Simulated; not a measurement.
ZnO (P6_3mc), relaxed and computed with several functionals (plane waves, PAW).

```csv
functional,a (Å),c (Å),V (Å³/atom),gap (eV),B₀ by P(V) fit (GPa)
r²SCAN,3.226,10.473,11.80,1.18,150
PBE,3.272,10.630,12.32,0.69,129
HSE06,…,…,…,…,…
```

Q: What belongs in the gaps?

A: 
- HSE06, a (Å): 3.240
- HSE06, c (Å): 10.505
- HSE06, V (Å³/atom): 11.94
- HSE06, gap (eV): 2.44
- HSE06, B₀ by P(V) fit (GPa): 145

Built on a structure type that need not be the filed one of that space group: ZnO, P6_3mc (Zn on 2a, Zn on 2b, O on 2a, O on 2b). Not the usual ambient phase: ZnO, P6_3mc (Zn on 2a, Zn on 2b, O on 2a, O on 2b). All cells were relaxed under the symmetry of their starts (and spin orders); stability against distortions was not tested throughout.

Potentials: the later of the program's two PAW sets.

The program is a plane-wave DFT code.
